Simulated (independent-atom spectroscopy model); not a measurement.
Model calculation of the refractive index n = 1 − δ + i β from Henke atomic scattering factors, independent atoms; the tables cover 30 eV to 30 keV.

The intended calculation: ZrNbAl₆, density 4.329 g/cm³, photon energy 17479.3 eV.

Task: This was typed. What does the program do?

```yaml
formula: ZrNbAl6
density: 4.329   # g/cm3
photon_energy: 17.4793   # eV
```

Result: It refuses the input: photon energy outside the tables. The energy was typed in keV where eV is read. The sound input gives δ = 2.623e-06 and β = 2.592e-08.
